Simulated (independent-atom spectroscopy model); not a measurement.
Gd₂MnNiO₆: ion backscattering

Material: Gd₂MnNiO₆, density 7.553 g/cm³ (from a DFT-relaxed cell). Simulated ion backscattering from a thin film (Rutherford cross sections with L'Ecuyer screening, mean atomic weights, no energy loss or resonances); ideal resolution, and atoms about as light as the ion give no peak.

Conditions: 2.3 MeV ⁴He ions, scattering angle 160°.

| energy (keV) | assignment | relative intensity | kinematic factor | cross section (b/sr) |
| --- | --- | --- | --- | --- |
| 853 | O | 4.2 | 0.3708 | 0.0590 |
| 1733 | Mn | 7.6 | 0.7534 | 0.642 |
| 1765 | Ni | 9.6 | 0.7672 | 0.806 |
| 2084 | Gd | 100.0 | 0.9060 | 4.21 |
